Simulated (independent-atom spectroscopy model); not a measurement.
Calculated for a thin film: kinematic factor at the mean atomic weight, Rutherford cross section in the laboratory frame with L'Ecuyer screening, area = atoms × cross section. Energy loss, isotope splitting and nuclear resonances are left out, resolution is ideal, and atoms about as light as the ion give no peak. Conditions: 2 MeV ⁴He ions, scattering angle 170°.

Q: Which composition gives this spectrum?

```csv
energy (keV),relative intensity
1635,76.5
1695,100.0
1775,28.5
```

In this model the signal per atom, relative to the largest, is 0.383 for the peak at 1635, 0.584 for the peak at 1695, 1.00 for the peak at 1775.

A. Cs₂MoSe₄
B. Cs₂Mo₁₂Se₅
C. CsMo₆Se₇
D. CsMo₃Se₃

A: C. Assignments: 1635 Se, 1695 Mo, 1775 Cs. Intensity over signal per atom gives Se 76.5/0.383 ≈ 200, Mo 100.0/0.584 ≈ 170, Cs 28.5/1.00 ≈ 29, in the ratio 7 : 6 : 1.
